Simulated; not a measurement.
YbSi2:
Space group P6/mmm (No. 191); a = b = 4.0090 Å, c = 3.9316 Å, α = β = 90.00°, γ = 120.00°

```tsv
atom	site	symmetry	x	y	z
Yb	1a	6/mmm	0.0000	0.0000	0.0000
Si	2d	-6m2	0.3333	0.6667	0.5000
```

Relaxed at zero pressure with the unnamed program at the r²SCAN level (PAW).

Q: The volume is raised by 3 % and shape and atoms relax at that volume. What pressure results, and how do the axes share the change?

A: -2.0 GPa; a 0.6 %, b 0.6 %, c 1.7 %.

Q: Give the new structure.

A: 
Space group P6/mmm (No. 191); a = b = 4.0337 Å, c = 4.0002 Å, α = β = 90.00°, γ = 120.00°

```csv
atom,site,symmetry,x,y,z
Yb,1a,6/mmm,0.0000,0.0000,0.0000
Si,2d,-6m2,0.3333,0.6667,0.5000
```

The phase is kept; no other phase was compared at this pressure.

The workflow started from an entry of the Crystallography Open Database (COD). Whether it is the stable phase at ambient conditions was not checked. The cell was relaxed with r²SCAN under the symmetry of its start; whether a distortion lowers the energy is not shown. The workflow began spin-polarised and lost its moments. The 4f shell is in the valence and comes out nearly full (about 13.7 electrons), without moments; a lower f state was not ruled out. The relaxed cell is far from the measured one filed in COD (a = 3.771 Å, c = 4.098 Å): a is too long and c too short, so the response to pressure holds for this calculated state only. No Hubbard U is applied. Scalar-relativistic: spin–orbit coupling is off unless named, which matters more the heavier the elements.

Potentials: the later of the program's two PAW sets.
